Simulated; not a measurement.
Problem. YP (rock salt, Fm-3m) is relaxed with r²SCAN in a plane-wave PAW code. What lattice parameters of the conventional cell result?

Solution. a = 5.683 Å.

Problem. Is it a metal or does it have a gap at this level?

Solution. No gap at this level.

The first step of the workflow began from a Materials Project structure, measured or hypothetical; the Crystallography Open Database files this formula in space group No. 225, but the cells were not matched. Its standing as an ambient phase is unchecked. Symmetry was held in the r²SCAN relaxation; its stability against distortions is not shown here. No spin polarisation was allowed. Spin–orbit coupling is left out wherever it is not named.

Potentials: the later of the program's two PAW sets.
